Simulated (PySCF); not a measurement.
A molecule has these computed properties:

- orbital gap (PBE/def2-TZVP, PySCF; gas phase, geometry B3LYP-D3(BJ)/def2-SVP) = 5.20 eV
- orbital gap (PBE0/def2-TZVP, PySCF; gas phase, geometry B3LYP-D3(BJ)/def2-SVP) = 7.35 eV
- highest occupied level (PBE/def2-TZVP, PySCF; gas phase, geometry B3LYP-D3(BJ)/def2-SVP) = -6.14 eV
- mean static polarisability (PBE/def2-TZVP, PySCF; gas phase, geometry B3LYP-D3(BJ)/def2-SVP) = 60.2 bohr³
- dipole moment (PBE/def2-TZVP, PySCF; gas phase, geometry B3LYP-D3(BJ)/def2-SVP) = 1.68 D
- mean static polarisability (PBE0/def2-TZVP, PySCF; gas phase, geometry B3LYP-D3(BJ)/def2-SVP) = 58.3 bohr³
- highest occupied level (PBE0/def2-TZVP, PySCF; gas phase, geometry B3LYP-D3(BJ)/def2-SVP) = -7.26 eV
- dipole moment (PBE0/def2-TZVP, PySCF; gas phase, geometry B3LYP-D3(BJ)/def2-SVP) = 1.80 D

Which substance is it?
(A) CF6Si (SMILES FC(F)(F)[Si](F)(F)F)
(B) C5H7F (SMILES CC1=CC[C@@H]1F)
(C) CH4ClFSi (SMILES FC[SiH2]Cl)
(D) C6H7F (SMILES C=C1C=C(F)CC1)

B, C5H7F (SMILES CC1=CC[C@@H]1F). The others differ: CH4ClFSi (SMILES FC[SiH2]Cl) has orbital gap 6.34 eV (PBE/def2-TZVP, PySCF; gas phase, geometry ωB97X-D3(BJ)/def2-SVP) and highest occupied level -7.21 eV (PBE/def2-TZVP, PySCF; gas phase, geometry ωB97X-D3(BJ)/def2-SVP); CF6Si (SMILES FC(F)(F)[Si](F)(F)F) has orbital gap 8.36 eV (PBE/def2-TZVP, PySCF) and orbital gap 11.13 eV (PBE0/def2-TZVP, PySCF); C6H7F (SMILES C=C1C=C(F)CC1) has dipole moment 1.08 D (PBE/def2-TZVP, PySCF; gas phase, geometry PBE0-D3(BJ)/def2-SVP) and orbital gap 3.87 eV (PBE/def2-TZVP, PySCF; gas phase, geometry PBE0-D3(BJ)/def2-SVP).
